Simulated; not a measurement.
**Question.** TiO2 in space group Pnma (No. 62; Ti on 4c, O on 4c, O on 4c) is relaxed with PBE (plane waves, PAW). What lattice parameters of the conventional cell result?

**Answer.** a = 5.975 Å, b = 3.771 Å, c = 9.045 Å.

**Question.** Give the free coordinates with the occupied sites.

**Answer.** In one choice of origin and axes:

```json
[
 {"atom": "Ti", "site": "4c", "symmetry": ".m.", "x": "0.0053", "y": "0.7500", "z": "0.3640"},
 {"atom": "O", "site": "4c", "symmetry": ".m.", "x": "0.0325", "y": "0.2500", "z": "0.4174"},
 {"atom": "O", "site": "4c", "symmetry": ".m.", "x": "0.2479", "y": "0.2500", "z": "0.7407"}
]
```

**Question.** Is it a metal or does it have a gap at this level?

**Answer.** A gap of 2.95 eV, indirect.

The workflow started from a Materials Project entry (that database holds measured and hypothetical structures alike); the Crystallography Open Database files this formula in space group No. 62, but the cells were not matched. It is not the phase usual at ambient conditions (space group No. 61, 136, 141). Symmetry was held in the PBE relaxation; phonons on a q-mesh show no instability. The run is not spin-polarised.

Potentials: the later of the program's two PAW sets.
